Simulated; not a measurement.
A run. Input:

Input:
```yaml
crystal:
  lattice:
    - [2.8863775895, 0.0, 0.0]
    - [-1.4431887948, 2.4996763175, 0.0]
    - [0.0, 0.0, 13.1064280772]
  atoms:
    - { symbol: Al, position: [0.3333333333, 0.6666666667, 0.75] }
    - { symbol: Al, position: [0.6666666667, 0.3333333333, 0.25] }
    - { symbol: V, position: [0.3333333333, 0.6666666667, 0.0855366892] }
    - { symbol: V, position: [0.6666666667, 0.3333333333, 0.5855366892] }
    - { symbol: V, position: [0.6666666667, 0.3333333333, 0.9144633108] }
    - { symbol: V, position: [0.3333333333, 0.6666666667, 0.4144633108] }
    - { symbol: C, position: [0.0, 0.0, 0.0] }
    - { symbol: C, position: [0.0, 0.0, 0.5] }
kpoints:
  mp_grid: { grid: [16, 16, 3] }
hamiltonian:
  xc: r2scan
  pseudopotentials: { kind: paw }
scf:
  occupations: { method: gaussian, width: 0.05 }
relax:
  f_tol: 0.01
  max_steps: 60
  cell: { stress_tol: 0.03 }
output: { eigenvalues: true }
```

Output (shortened):

```
Pseudopotential: Al, paw, valence charge 3
Pseudopotential: V, paw, valence charge 13
Pseudopotential: C, paw, valence charge 4
Functional definition: r2SCAN
Crystal: 8 atoms, lattice volume = 94.563 Å³
Basis set: ecut = 500 eV, 2363 PW (Γ), exchange–correlation on 96×96×384 points (64 copies of the dense FFT grid, shifted against one another)
Bands: 41, of which v1, the nominal top of the filled ones, is band 33 counted from 1 (32 counted from 0)
Symmetry: 24 space group operations
Space group: P63/mmc (ITA 194), of the structure as read, at distance tolerance 4.6e-5 Å
k-points: 60 of 768
SCF iter   1: F=—  HF=-13257.006726 eV  |F-HF|=—  |Δ(HF+E_count)|=         —  Δρ=2.04e-2  dr2=4.23e-1  dr2_τ=4.12e-1  ethr=1.77e-3  ⟨swp⟩=6.9  Hψ=9404  notcnv=0  defer=1
preconditioner: auto → Kerker (q_TF=auto, 2.570 Å⁻¹)
SCF iter   2: F=—  HF=-13257.136850 eV  |F-HF|=—  |Δ(HF+E_count)|=   1.30e-1  Δρ=5.78e-3  dr2=1.93e-2  dr2_τ=5.94e-3  ethr=6.41e-4  ⟨swp⟩=3.6  Hψ=5306  notcnv=0  defer=169
SCF iter   3: F=—  HF=-13257.138341 eV  |F-HF|=—  |Δ(HF+E_count)|=   1.49e-3  Δρ=3.04e-3  dr2=6.58e-3  dr2_τ=4.22e-4  ethr=2.92e-5  ⟨swp⟩=2.0  Hψ=3484  notcnv=0  defer=169
SCF iter   4: F=—  HF=-13257.141500 eV  |F-HF|=—  |Δ(HF+E_count)|=   3.16e-3  Δρ=5.40e-4  dr2=3.83e-4  dr2_τ=2.77e-5  ethr=9.97e-6  ⟨swp⟩=2.0  Hψ=3477  notcnv=0  defer=169
SCF iter   5: F=—  HF=-13257.141483 eV  |F-HF|=—  |Δ(HF+E_count)|=   1.73e-5  Δρ=2.28e-4  dr2=7.13e-5  dr2_τ=4.91e-6  ethr=5.81e-7  ⟨swp⟩=2.0  Hψ=3230  notcnv=0  defer=169
SCF iter   6: F=—  HF=-13257.141493 eV  |F-HF|=—  |Δ(HF+E_count)|=   1.08e-5  Δρ=1.01e-4  dr2=1.42e-5  dr2_τ=4.10e-7  ethr=1.08e-7  ⟨swp⟩=2.2  Hψ=3388  notcnv=0  defer=169
SCF iter   7: F=—  HF=-13257.141492 eV  |F-HF|=—  |Δ(HF+E_count)|=   1.49e-6  Δρ=2.88e-5  dr2=9.15e-7  dr2_τ=3.68e-8  ethr=2.15e-8  ⟨swp⟩=2.0  Hψ=3150  notcnv=0  defer=169
SCF iter   8: F=-13257.141492 eV  HF=-13257.141492 eV  |F-HF|=9.45e-9  |Δ(HF+E_count)|=   3.39e-8  Δρ=4.80e-6  dr2=1.93e-8  dr2_τ=6.07e-10  ethr=1.52e-10  ⟨swp⟩=8.3  Hψ=9813  notcnv=0
SCF 1 converged in 8 iterations: F = -13257.141492 eV  dr2 = 1.93e-8
relax step   1: F+E_penalty+E_count = -13257.14149187 eV  Δ(F+E_penalty+E_count) = +0.000e0 eV  max|allowed force component| = 1.358e-2 eV/Å  Δτ_max = 0.0000 Å  P = +0.078 GPa  Ω = 94.563 Å³  (8 SCF iters, dr2 threshold 1.00e-7 eV, accepted)
Crystal: 8 atoms, lattice volume = 94.643 Å³
Basis set: ecut = 500 eV, 2375 PW (Γ), exchange–correlation on 96×96×384 points (64 copies of the dense FFT grid, shifted against one another)
iter 1 solved again at ethr=1.38e-7 eV; its pass at ethr=3.10e-3 eV (dr2=9.11e-5 eV) is discarded
SCF iter   1: F=—  HF=-13257.141273 eV  |F-HF|=—  |Δ(HF+E_count)|=         —  Δρ=2.05e-4  dr2=8.29e-5  dr2_τ=3.44e-4  ethr=1.38e-7  ⟨swp⟩=2.3  Hψ=10551  notcnv=0
preconditioner: auto → Kerker (q_TF=auto, 2.569 Å⁻¹)
SCF iter   2: F=—  HF=-13257.141513 eV  |F-HF|=—  |Δ(HF+E_count)|=   2.39e-4  Δρ=8.55e-5  dr2=2.58e-5  dr2_τ=3.27e-7  ethr=1.26e-7  ⟨swp⟩=2.0  Hψ=4443  notcnv=0
SCF iter   3: F=—  HF=-13257.141501 eV  |F-HF|=—  |Δ(HF+E_count)|=   1.15e-5  Δρ=4.37e-5  dr2=7.45e-6  dr2_τ=2.23e-7  ethr=3.90e-8  ⟨swp⟩=2.1  Hψ=2926  notcnv=0
SCF iter   4: F=—  HF=-13257.141500 eV  |F-HF|=—  |Δ(HF+E_count)|=   8.78e-7  Δρ=1.79e-5  dr2=4.11e-7  dr2_τ=2.63e-8  ethr=1.13e-8  ⟨swp⟩=2.0  Hψ=2928  notcnv=0
SCF iter   5: F=—  HF=-13257.141500 eV  |F-HF|=—  |Δ(HF+E_count)|=   5.84e-8  Δρ=6.34e-6  dr2=6.78e-8  dr2_τ=3.32e-9  ethr=6.23e-10  ⟨swp⟩=2.0  Hψ=3368  notcnv=0
SCF iter   6: F=-13257.141500 eV  HF=-13257.141500 eV  |F-HF|=6.53e-10  |Δ(HF+E_count)|=   1.53e-9  Δρ=2.33e-6  dr2=3.92e-9  dr2_τ=2.79e-10  ethr=5.99e-11  ⟨swp⟩=4.2  Hψ=7413  notcnv=0
SCF 2 converged in 6 iterations: F = -13257.141500 eV  dr2 = 3.92e-9
relax step   2: F+E_penalty+E_count = -13257.14150025 eV  Δ(F+E_penalty+E_count) = -8.379e-6 eV  max|allowed force component| = 1.734e-3 eV/Å  Δτ_max = 0.0010 Å  P = -0.037 GPa  Ω = 94.643 Å³  energy of the carried Pulay correction = -2.842e-5 eV  (6 SCF …
Crystal: 8 atoms, lattice volume = 94.624 Å³
iter 1 solved again at ethr=2.68e-9 eV; its pass at ethr=3.10e-3 eV (dr2=1.77e-6 eV) is discarded
SCF iter   1: F=—  HF=-13257.141501 eV  |F-HF|=—  |Δ(HF+E_count)|=         —  Δρ=3.83e-5  dr2=1.54e-6  dr2_τ=1.34e-5  ethr=2.68e-9  ⟨swp⟩=2.0  Hψ=11416  notcnv=0
preconditioner: auto → Kerker (q_TF=auto, 2.569 Å⁻¹)
SCF iter   2: F=—  HF=-13257.141512 eV  |F-HF|=—  |Δ(HF+E_count)|=   1.04e-5  Δρ=1.47e-5  dr2=3.38e-7  dr2_τ=1.50e-8  ethr=2.34e-9  ⟨swp⟩=2.0  Hψ=4450  notcnv=0
SCF iter   3: F=—  HF=-13257.141512 eV  |F-HF|=—  |Δ(HF+E_count)|=   1.87e-8  Δρ=7.63e-6  dr2=1.25e-7  dr2_τ=2.84e-9  ethr=5.12e-10  ⟨swp⟩=2.3  Hψ=3017  notcnv=0
SCF iter   4: F=-13257.141512 eV  HF=-13257.141512 eV  |F-HF|=3.79e-9  |Δ(HF+E_count)|=   5.28e-9  Δρ=2.29e-6  dr2=6.34e-9  dr2_τ=4.82e-10  ethr=1.60e-11  ⟨swp⟩=3.0  Hψ=8512  notcnv=0
SCF 3 converged in 4 iterations: F = -13257.141512 eV  dr2 = 6.34e-9
relax step   3: F+E_penalty+E_count = -13257.14151158 eV  Δ(F+E_penalty+E_count) = -1.133e-5 eV  max|allowed force component| = 4.512e-4 eV/Å  Δτ_max = 0.0002 Å  P = -0.004 GPa  Ω = 94.624 Å³  energy of the carried Pulay correction = -2.154e-5 eV  (4 SCF …
Crystal: 8 atoms, lattice volume = 94.624 Å³
iter 1 solved again at ethr=1.14e-7 eV; its pass at ethr=3.10e-3 eV (dr2=7.55e-5 eV) is discarded
SCF iter   1: F=—  HF=-13257.141540 eV  |F-HF|=—  |Δ(HF+E_count)|=         —  Δρ=2.82e-6  dr2=7.46e-9  dr2_τ=2.06e-9  ethr=1.14e-7  ⟨swp⟩=3.1  Hψ=15063  notcnv=0
preconditioner: auto → Kerker (q_TF=auto, 2.569 Å⁻¹)
SCF iter   2: F=—  HF=-13257.141535 eV  |F-HF|=—  |Δ(HF+E_count)|=   5.15e-6  Δρ=1.42e-6  dr2=2.67e-9  dr2_τ=1.73e-10  ethr=1.13e-11  ⟨swp⟩=2.9  Hψ=4892  notcnv=0
SCF iter   3: F=—  HF=-13257.141535 eV  |F-HF|=—  |Δ(HF+E_count)|=  2.04e-10  Δρ=8.25e-7  dr2=8.54e-10  dr2_τ=4.36e-11  ethr=4.05e-12  ⟨swp⟩=2.6  Hψ=3382  notcnv=0
SCF iter   4: F=—  HF=-13257.141535 eV  |F-HF|=—  |Δ(HF+E_count)|=  1.02e-10  Δρ=3.30e-7  dr2=2.06e-10  dr2_τ=6.13e-12  ethr=1.29e-12  ⟨swp⟩=2.0  Hψ=3424  notcnv=0
SCF iter   5: F=-13257.141535 eV  HF=-13257.141535 eV  |F-HF|=3.64e-12  |Δ(HF+E_count)|=  1.09e-11  Δρ=6.42e-8  dr2=7.10e-12  dr2_τ=5.61e-13  ethr=1.00e-12  ⟨swp⟩=4.9  Hψ=10615  notcnv=0
SCF 4 converged in 5 iterations: F = -13257.141535 eV  dr2 = 7.10e-12
relax step   4: F+E_penalty+E_count = -13257.14153534 eV  Δ(F+E_penalty+E_count) = -2.376e-5 eV  max|allowed force component| = 5.033e-4 eV/Å  Δτ_max = 0.0000 Å  P = -0.004 GPa  Ω = 94.624 Å³  stress off target by 7.23e-3 GPa  SCF on the basis re-selected at …
basis re-selected at this cell: Δ(F+E_penalty+E_count) = -2.376e-5 eV, ΔP =  0.000 GPa vs the last step
the relaxation is at rest under the 24 symmetry operations that the run kept from its start: a minimum is not shown …
SCF converged after 5 iterations
Stability not checked: this state was not tested for a lower state beside it, because too few of the mixer's solves of this state at the end of the SCF gave a …
Free energy (F): -13257.141535 eV
Harris-Foulkes:  -13257.141535 eV  (|F-HF|=3.64e-12)
Internal energy: -13257.135250 eV  (E = F + TS)
E sigma→0 (E₀):  -13257.138393 eV
Entropy (-TS):   -0.006285 eV (-0.786 meV/atom)
Fermi energy:    14.011108 eV
--- Per-component energies (eV) ---
  E_band       = -721.487920
  E_kinetic    = 1578.486057
  E_local      = -6540.499083  (includes V_loc(G=0)·N_el)
  E_nonlocal   = -115.987215
  E_hartree    = 3035.452863
  E_xc         = -680.143709
  E_vxc        = -937.758542  (∫ρ·V_xc dr)
  E_paw        = -5630.914825  (= ΣΔE_a)
  E_vpaw       = -835.342550  (= ΣTr[D̂ρ^β])
  E_aug_tail   = 0.000725  (compensation charges beyond the density's cutoff)
  E_vtau       = 58.706744  (kinetic-family band-sum trace: ∫τ·v_τ [+ j·A + Jᵃ·Aᵃ] dr)
  E_ewald      = -4902.297176
  E_core_change = -1.232887  (= ΣΔE_core)
  E_smearing   = -0.006285  (= −TS)
  E_closure    =  0.000000  (closes the sum)
  Σ components = -13257.141535   (vs F -13257.141535, Δ=0.00e0)
  [band-id]    e_kinetic+e_local+e_nonlocal+2·e_hartree+e_vxc+e_vpaw+e_augmentation_tail+e_vtau = -721.488138   (vs E_band -721.487920, Δ=-2.18e-4)
--- Forces (eV/Å), atoms counted from 1 ---
  atom   1  Al     0.00000000     0.00000000     0.00000000
  atom   2  Al     0.00000000     0.00000000     0.00000000
  atom   3  V      0.00000000     0.00000000    -0.00050335
  atom   4  V      0.00000000     0.00000000    -0.00050335
  atom   5  V      0.00000000     0.00000000     0.00050335
  atom   6  V      0.00000000     0.00000000     0.00050335
  atom   7  C      0.00000000     0.00000000     0.00000000
  atom   8  C      0.00000000     0.00000000     0.00000000
  max |Σ_I F_I| component: 9.48e-17 eV/Å
--- Stress (GPa, compression-positive) ---
       -0.002814       0.000000       0.000000
        0.000000      -0.002814       0.000000
        0.000000       0.000000      -0.007225
  P = ⅓ Tr σ = -0.0043 GPa (-0.043 kbar)
--- Band table (eV; the first three rows and the last of 60) ---
  k-point 0: bands = ["-53.1069", "-53.1069", "-53.0441", "-53.0440", "-26.0311", "-26.0287", "-25.6710", "-25.6684", "-25.6062", "-25.6062", "-25.6062", "-25.6062", "-25.5661", "-25.5661", "-25.5661", "-25.5661", "0.4071", "0.4957", "4.3162", "4.9465", …
  k-point 1: bands = ["-53.1069", "-53.1069", "-53.0440", "-53.0440", "-26.0305", "-26.0293", "-25.6704", "-25.6691", "-25.6062", "-25.6062", "-25.6062", "-25.6062", "-25.5661", "-25.5661", "-25.5661", "-25.5661", "0.4284", "0.4727", "4.4461", "4.7522", …
  k-point 2: bands = ["-53.1044", "-53.1043", "-53.0425", "-53.0425", "-26.0269", "-26.0246", "-25.6760", "-25.6736", "-25.6174", "-25.6172", "-25.6115", "-25.6115", "-25.5790", "-25.5789", "-25.5676", "-25.5676", "0.4744", "0.5588", "4.4131", "5.0170", …
  k-point 59: bands = ["-53.0175", "-53.0175", "-53.0126", "-53.0126", "-25.9542", "-25.9540", "-25.9211", "-25.9208", "-25.9038", "-25.9036", "-25.7953", "-25.7952", "-25.7008", "-25.7004", "-25.6867", "-25.6863", "2.5005", "2.5006", "8.3733", "8.4036", …
--- Relaxed structure (3 steps of the walk, 3 accepted, 1 SCFs on fresh bases) ---
  F+E_penalty+E_count = -13257.14153534 eV   max|allowed force component| = 5.033e-4 eV/Å   (the final SCF, on the basis selected at the relaxed cell)
  cell:  # Å, volume = 94.6235 Å³
    - [2.886702971500085, 2.8870836453653307e-11, 0.0]
    - [-1.4433514857750454, 2.4999581064846645, 0.0]
    - [0.0, 0.0, 13.111859733414743]
  atoms:
    - { symbol: Al, position: [0.33333333333333326, 0.6666666666666665, 0.75] }
    - { symbol: Al, position: [0.6666666666666666, 0.33333333333333326, 0.24999999999999997] }
    - { symbol: V, position: [0.33333333333333326, 0.6666666666666665, 0.08547419655016751] }
    - { symbol: V, position: [0.6666666666666666, 0.33333333333333326, 0.5854741965501675] }
    - { symbol: V, position: [0.6666666666666666, 0.33333333333333326, 0.9145258034498325] }
    - { symbol: V, position: [0.33333333333333326, 0.6666666666666665, 0.4145258034498324] }
    - { symbol: C, position: [0.0, 0.0, 0.0] }
    - { symbol: C, position: [0.0, 0.0, 0.49999999999999994] }
```

Cost: very roughly 70 core-seconds on shared cores.

Space group P6_3/mmc. Symmetry was held in the r²SCAN relaxation. No spin polarisation was allowed.

Potentials: the later of the program's two PAW sets.

The program is a plane-wave DFT code.
